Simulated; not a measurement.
SrMoO$_{4}$:
```xyz
12
Lattice="-2.6911 2.6911 5.9497 2.6911 -2.6911 5.9497 2.6911 2.6911 -5.9497" Properties=species:S:1:pos:R:3 pbc="T T T"
Sr     0.0000     0.0000     0.0000
Sr     0.0000     2.6911     2.9748
Mo     0.0000     0.0000     5.9497
Mo     2.6911     0.0000     2.9748
O      1.4152    -0.7519     1.9962
O      3.4431     1.4152    -0.9786
O      3.9671     0.7519     1.9962
O     -0.7519     1.2760     4.9710
O      1.2760     0.7519     6.9283
O      1.9392     1.2760     3.9535
O      1.4152     1.9392     0.9786
O      3.4431    -1.2760     3.9535
```

Relaxed with PBEsol. Special points in fractions of this cell's reciprocal vectors: Γ (0.000, 0.000, 0.000); X (0.000, 0.000, 0.500); P (0.250, 0.250, 0.250); N (0.000, 0.500, 0.000); M (0.500, 0.500, -0.500); S (0.301, 0.699, -0.301); S0 (-0.301, 0.301, 0.301); R (-0.102, 0.102, 0.500); G (0.500, 0.500, -0.102).

### Question
List the band energies nearest the valence-band maximum at these points for PBEsol in a plane-wave PAW code.

### Answer
In eV from the valence-band maximum; about four levels below and three above (degenerate sets whole), none deeper than 8.9 eV; points with the same levels are listed once.

```tsv
k	below	above
Γ	-0.72 -0.31 0.00 0.00	3.72 4.04 4.35
X	-0.46 -0.46 -0.39 -0.39	3.98 3.98 4.43 4.43
P	-0.43 -0.43 -0.42 -0.42	3.98 3.98 4.42 4.42
N	-0.52 -0.48 -0.27 -0.20	4.07 4.18 4.23
M	-0.38 -0.38 -0.08 -0.08	3.87 3.87 4.09 4.09
S	-0.53 -0.52 -0.40 -0.24 -0.12	4.10 4.11 4.23
R	-0.50 -0.43 -0.32 -0.32	3.93 4.10 4.37
```

Space group I4_1/a. The first step of the workflow began from a Materials Project structure, measured or hypothetical; the Crystallography Open Database files this formula in space group No. 88, but the cells were not matched. Its standing as an ambient phase is unchecked. Symmetry was held in the PBEsol relaxation; its stability against distortions is not shown here. No spin polarisation was allowed. No Hubbard U is applied. Spin–orbit coupling is left out wherever it is not named.

Potentials: the later of the program's two PAW sets.
